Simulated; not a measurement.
## Data sheet: SrMoO$_{3}$ (DFT)

SrMoO3:
```
CELL_PARAMETERS angstrom
      3.95333     0.00000     0.00000
      0.00000     3.95333     0.00000
      0.00000     0.00000     3.95333
ATOMIC_POSITIONS crystal
  Sr 0.50000 0.50000 0.50000
  Mo 0.00000 0.00000 0.00000
  O  0.50000 0.00000 0.00000
  O  0.00000 0.50000 0.00000
  O  0.00000 0.00000 0.50000
```

Space group Pm-3m (No. 221), cubic perovskite; conventional cell a = 3.9533 Å, b = 3.9533 Å, c = 3.9533 Å, α = 90.00°, β = 90.00°, γ = 90.00°.

Method: HSE06 (plane waves, PAW). The cell and atoms are relaxed at this level. Other levels are named where they apply.

Cell and energy:

| Property | Result |
|---|---|
| Volume per atom | 12.36 Å³ |
| Density | 6.22 g/cm³ |

Electronic structure:

| Quantity | Result |
|---|---|
| Electronic character | metallic (no gap) |

Magnetism:

| Property | Value |
|---|---|
| Magnetic order | non-magnetic (starting moments vanished) |

Mechanics:

| Property | Result |
|---|---|
| Bulk modulus (Birch–Murnaghan fit) | 207 GPa |
| Pressure derivative B′ | 4.4 |

Charges:

| Item | Result |
|---|---|
| Bader charges | Sr +1.65, Mo +2.29, O -1.31 e |

The workflow started from a Materials Project entry (that database holds measured and hypothetical structures alike); the Crystallography Open Database copy checked does not list it. Its standing as an ambient phase is unchecked. The HSE06 relaxation kept the symmetry of its start; its stability against distortions is not shown here. The workflow began spin-polarised and lost its moments. The hybrid run found no gap, on a coarse k-mesh. Spin–orbit coupling is left out wherever it is not named.

Potentials: the later of the program's two PAW sets.
